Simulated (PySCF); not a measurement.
Data sheet of C2H6Mg (SMILES [CH3][Mg][CH3])

```csv
quantity,value,level,conditions
dipole moment,0.00 D,"PBE/def2-TZVPD, PySCF",[1]
dipole moment,0.00 D,"PBE/def2-TZVPD, PySCF",[2]
dipole moment,0.00 D,"ωB97X/def2-TZVPD, PySCF",[2]
highest occupied level,-5.30 eV,"PBE/def2-TZVPD, PySCF",[1]
highest occupied level,-5.32 eV,"PBE/def2-TZVPD, PySCF",[2]
highest occupied level,-8.82 eV,"ωB97X/def2-TZVPD, PySCF",[2]
mean static polarisability,61.2 bohr³,"PBE/def2-TZVPD, PySCF",[1]
mean static polarisability,61.5 bohr³,"PBE/def2-TZVPD, PySCF",[2]
mean static polarisability,55.7 bohr³,"ωB97X/def2-TZVPD, PySCF",[2]
orbital gap,4.14 eV,"PBE/def2-TZVPD, PySCF",[2]
orbital gap,4.12 eV,"PBE/def2-TZVPD, PySCF",[1]
orbital gap,9.87 eV,"ωB97X/def2-TZVPD, PySCF",[2]
```

[1] gas phase, geometry B3LYP-D3(BJ)/def2-TZVP. [2] gas phase, geometry TPSSh-D3(BJ)/def2-TZVP.

Read each number with its level of theory.
